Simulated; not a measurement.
A starting guess for ScPdN₂:

```
CELL_PARAMETERS angstrom
      1.58699     0.91625     6.67420
     -1.58699     0.91625     6.67420
      0.00000    -1.83249     6.67420
ATOMIC_POSITIONS crystal
  Sc 0.50000 0.50000 0.50000
  Pd 0.00000 0.00000 0.00000
  N  0.88776 0.88776 0.88776
  N  0.11224 0.11224 0.11224
```

What pressure and largest force component does PBEsol in a plane-wave PAW code find here?

-11.8 GPa and 2.51 eV/Å.

Cell and atoms are relaxed under the start's symmetry. What changes?

The volume shrinks by 8.5 % and the energy changes by -373 meV/atom; space group R-3m. Structure at the end of this first relaxation, on a coarse k-mesh:
```
CELL_PARAMETERS angstrom
      1.61420     0.93196     5.90034
     -1.61420     0.93196     5.90034
      0.00000    -1.86392     5.90034
ATOMIC_POSITIONS crystal
  Sc 0.50000 0.50000 0.50000
  Pd 0.00000 0.00000 0.00000
  N  0.89394 0.89394 0.89394
  N  0.10606 0.10606 0.10606
```

The start of the workflow was typed in or built on a structure type; neither database checked (COD, Materials Project) lists it. Whether it is the stable phase at ambient conditions was not checked. The cell was relaxed with PBEsol under the symmetry of its start; its stability against distortions is not shown here. No spin polarisation was allowed.

Potentials: the later of the program's two PAW sets.
